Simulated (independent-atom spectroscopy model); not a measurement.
X-ray reflectivity of Cu / Si

Calculated: specular X-ray reflectivity by Parratt recursion with Névot-Croce roughness and Henke factors; no beam divergence or background; θ is the grazing angle of incidence, not 2θ. Photon energy 8047.8 eV; layers from the top.

| layer | density (g/cm³) | thickness (nm) | roughness of its top (nm) |
| --- | --- | --- | --- |
| Cu | 8.02 | 51.5 | 0.34 |
| Si | 2.33 | substrate | 0.48 |

| θ (°) | log₁₀ R |
| --- | --- |
| 0.07 | 0.00 |
| 0.09 | 0.00 |
| 0.11 | -0.01 |
| 0.13 | -0.01 |
| 0.15 | -0.01 |
| 0.17 | -0.01 |
| 0.19 | -0.01 |
| 0.21 | -0.01 |
| 0.23 | -0.02 |
| 0.25 | -0.02 |
| 0.27 | -0.02 |
| 0.29 | -0.02 |
| 0.31 | -0.03 |
| 0.33 | -0.03 |
| 0.35 | -0.05 |
| 0.37 | -0.09 |
| 0.39 | -0.54 |
| 0.41 | -0.79 |
| 0.43 | -0.67 |
| 0.45 | -1.17 |
| 0.47 | -1.11 |
| 0.49 | -1.04 |
| 0.51 | -2.02 |
| 0.53 | -1.29 |
| 0.55 | -1.35 |
| 0.57 | -2.31 |
| 0.59 | -1.62 |
| 0.61 | -1.52 |
| 0.63 | -2.20 |
| 0.65 | -2.14 |
| 0.67 | -1.71 |
| 0.69 | -1.98 |
| 0.71 | -2.87 |
| 0.73 | -2.08 |
| 0.75 | -1.95 |
| 0.77 | -2.46 |
| 0.79 | -2.85 |
| 0.81 | -2.19 |
| 0.83 | -2.21 |
| 0.85 | -2.87 |

The reflectivity stays below one half from 0.39° on. Away from its ends the grid shows 7 minima deeper than 0.02 in log₁₀ R, and log₁₀ R is -2.9 at 0.85°.
